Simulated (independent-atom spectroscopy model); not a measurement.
**La₆CrGe₂S₁₄: ion backscattering**

Material: La₆CrGe₂S₁₄, density 4.511 g/cm³ (from a DFT-relaxed cell). Calculated for a thin film: kinematic factor at the mean atomic weight, Rutherford cross section in the laboratory frame with L'Ecuyer screening, area = atoms × cross section. Energy loss, isotope splitting and nuclear resonances are left out, resolution is ideal, and atoms about as light as the ion give no peak.

Conditions: 1.5 MeV ⁴He ions, scattering angle 170°.

```
energy (keV)  assignment  relative intensity  kinematic factor  cross section (b/sr)
         911           S                18.1            0.6076                 0.579
        1104          Cr                 3.0            0.7362                  1.33
        1205          Ge                10.5            0.8033                  2.36
        1338          La               100.0            0.8919                  7.48
```
